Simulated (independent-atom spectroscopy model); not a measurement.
# X-ray reflectivity of Zr / InP

Simulated: specular X-ray reflectivity by Parratt recursion with Névot-Croce roughness and Henke factors; no beam divergence or background; θ is the grazing angle of incidence, not 2θ. Photon energy 8047.8 eV; layers from the top.

```csv
layer,density (g/cm³),thickness (nm),roughness of its top (nm)
Zr,5.72,43.2,0.79
InP,4.81,substrate,0.88
```

| θ (°) | log₁₀ R |
| --- | --- |
| 0.07 | -0.01 |
| 0.09 | -0.01 |
| 0.11 | -0.02 |
| 0.13 | -0.02 |
| 0.15 | -0.03 |
| 0.17 | -0.03 |
| 0.19 | -0.04 |
| 0.21 | -0.04 |
| 0.23 | -0.05 |
| 0.25 | -0.06 |
| 0.27 | -0.08 |
| 0.29 | -0.10 |
| 0.31 | -0.16 |
| 0.33 | -0.40 |
| 0.35 | -0.69 |
| 0.37 | -0.95 |
| 0.39 | -1.19 |
| 0.41 | -1.21 |
| 0.43 | -1.45 |
| 0.45 | -1.65 |
| 0.47 | -1.62 |
| 0.49 | -1.71 |
| 0.51 | -1.96 |
| 0.53 | -2.06 |
| 0.55 | -2.01 |
| 0.57 | -2.09 |
| 0.59 | -2.31 |
| 0.61 | -2.43 |
| 0.63 | -2.37 |
| 0.65 | -2.40 |
| 0.67 | -2.57 |
| 0.69 | -2.75 |
| 0.71 | -2.74 |
| 0.73 | -2.69 |
| 0.75 | -2.79 |
| 0.77 | -2.98 |
| 0.79 | -3.08 |
| 0.81 | -3.02 |
| 0.83 | -3.02 |
| 0.85 | -3.15 |
| 0.87 | -3.33 |
| 0.89 | -3.37 |
| 0.91 | -3.30 |
| 0.93 | -3.33 |
| 0.95 | -3.49 |
| 0.97 | -3.65 |
| 0.99 | -3.64 |
| 1.01 | -3.59 |
| 1.03 | -3.64 |
| 1.05 | -3.80 |
| 1.07 | -3.94 |
| 1.09 | -3.91 |
| 1.11 | -3.87 |
| 1.13 | -3.94 |
| 1.15 | -4.10 |
| 1.17 | -4.22 |
| 1.19 | -4.18 |
| 1.21 | -4.15 |
| 1.23 | -4.23 |
| 1.25 | -4.39 |

The reflectivity stays below one half from 0.33° on. Away from its ends the grid shows 9 minima deeper than 0.02 in log₁₀ R, and log₁₀ R is -4.4 at 1.25°.
